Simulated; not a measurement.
GaN in space group P6_422 (No. 181; Ga on 3d, N on 3c) at seven volumes, plane-wave PAW r²SCAN+D4, shape and atoms relaxed at each. One row is withheld.

```csv
V (Å³/atom),P (GPa),gap on the k-mesh (eV)
9.350,24.61,2.79
9.658,?,?
9.967,6.90,2.24
10.275,-0.02,1.98
10.583,-5.92,1.74
10.891,-10.92,1.50
11.199,-15.17,1.26
```

Q: Fit the shown pressures and predict the withheld one.

A: P = (3/2)B₀(x^(7/2) − x^(5/2))[1 + (3/4)(B′ − 4)(x − 1)] with x = (V₀/V)^(2/3). Least squares on the six rows gives V₀ = 10.274 Å³/atom, B₀ = 212 GPa, B′ = 4.37. At V = 9.658, x = 1.0421 and P = 15.01 GPa. The run itself gave 15.04 GPa.

Q: Do the same for the gap.

A: A parabola in y = ln(V/V₀) gives E_g = 1.99 + (-8.4)y + (1)y² eV; at y = -0.0618 that is 2.51 eV. The run gave 2.51 eV.

The start of the workflow was typed in or built on a structure type; neither database checked (COD, Materials Project) lists it. It is not the phase usual at ambient conditions (space group No. 186, 216). The cell was relaxed with r²SCAN+D4 under the symmetry of its start; its stability against distortions is not shown here. The volume moved by -23 % from the start of the relaxation. Spin–orbit coupling is left out wherever it is not named.

Potentials: the later of the program's two PAW sets.
